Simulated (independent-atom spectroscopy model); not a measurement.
**CsFeCl₃: photoelectron survey**

Material: CsFeCl₃, density 3.569 g/cm³ (from a cell in the Crystallography Open Database). Peak areas are calculated for a homogeneous solid (computed cross sections, dipole angular factors, TPP-2M paths, tabulated binding energies of the elements, no chemical shifts). The TPP-2M gap parameter is set to 0, which shortens the paths if the solid is an insulator. Listed are full shells bound by more than 14 eV, with kinetic energy above 150 eV and area above 1 % of the strongest (a doublet is listed only if both partners pass the cuts on binding and kinetic energy, and then whole if its stronger partner passes 1 %); Auger lines and the 2s levels of N, O and F are left out, and shallow levels are bands in real solids.

Conditions: photon energy 1486.7 eV, 90° between source and analyser.

```tsv
binding energy (eV)	assignment	relative intensity
18.0	Cl 3s	4.5
22.7	Cs 5s	1.5
52.7	Fe 3p	12.2
77.5	Cs 4d5/2	22.0
79.8	Cs 4d3/2	15.3
91.3	Fe 3s	5.9
161.3	Cs 4p3/2	18.5
172.4	Cs 4p1/2	9.0
200.0	Cl 2p3/2	29.0
202.0	Cl 2p1/2	14.9
232.3	Cs 4s	7.8
270.0	Cl 2s	36.4
706.8	Fe 2p3/2	48.3
719.9	Fe 2p1/2	24.7
726.6	Cs 3d5/2	100.0
740.5	Cs 3d3/2	68.0
844.6	Fe 2s	20.1
1003.0	Cs 3p3/2	37.5
1071.0	Cs 3p1/2	15.6
1211.0	Cs 3s	9.3
```
